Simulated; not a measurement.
Q: CaTiO₃ in space group Pnma (No. 62; Ca on 4c, Ti on 4b, O on 4c, O on 8d) is relaxed with DFT-PBEsol with PAW potentials. What lattice parameters of the conventional cell result?

A: a = 5.437 Å, b = 7.592 Å, c = 5.336 Å.

Q: Give the free coordinates with the occupied sites.

A: In one choice of origin and axes:

```tsv
atom	site	symmetry	x	y	z
Ca	4c	.m.	0.4559	0.2500	0.4906
Ti	4b	-1	0.0000	0.0000	0.5000
O	4c	.m.	0.0200	0.2500	0.5791
O	8d	1	0.2093	0.0416	0.2087
```

Q: Is it a metal or does it have a gap at this level?

A: A gap of 2.43 eV, direct.

The first step of the workflow began from a Materials Project structure, measured or hypothetical; the Crystallography Open Database files this formula in space group No. 62, but the cells were not matched. Its standing as an ambient phase is unchecked. Symmetry was held in the PBEsol relaxation; its stability against distortions is not shown here. No spin polarisation was allowed.

Potentials: the later of the program's two PAW sets.
